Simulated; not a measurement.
AlPt₃ (Cu3Au type), relaxed with PBEsol (plane waves, PAW): a = 3.874 Å, b = 3.874 Å, c = 3.874 Å, α = 90.00°, β = 90.00°, γ = 90.00°.

```
Quantity                              Result
------------------------------------  ------
ΔH_f (eV/atom)                         -0.70
B₀ by P(V) fit (GPa)                     252
K_Hill (GPa)                             253
G_Hill (GPa)                             108
highest Γ mode, no LO–TO term (cm⁻¹)     222
Θ_D (K)                                  339
```

### Question
The same phase is relaxed and computed with LDA in the same code. What are the cell and these values now?

### Answer
a = b = c = 3.849 Å, α = β = γ = 90.00°.

ΔH_f (eV/atom): -0.72
B₀ by P(V) fit (GPa): 268
K_Hill (GPa): 268
G_Hill (GPa): 112
highest Γ mode, no LO–TO term (cm⁻¹): 225
Θ_D (K): 345

Standing as an ambient phase not checked: AlPt3, Cu3Au type. All cells were relaxed under the symmetry of their starts (and spin orders); stability against distortions was not tested throughout. Rows with no word on spin ran without spin polarisation. Scalar-relativistic: spin–orbit coupling is off unless named, which matters more the heavier the elements.

Potentials: the later of the program's two PAW sets.

The program is a plane-wave DFT code.

Formation energies count from the lowest solids of the elements computed at the same level, not from gases.
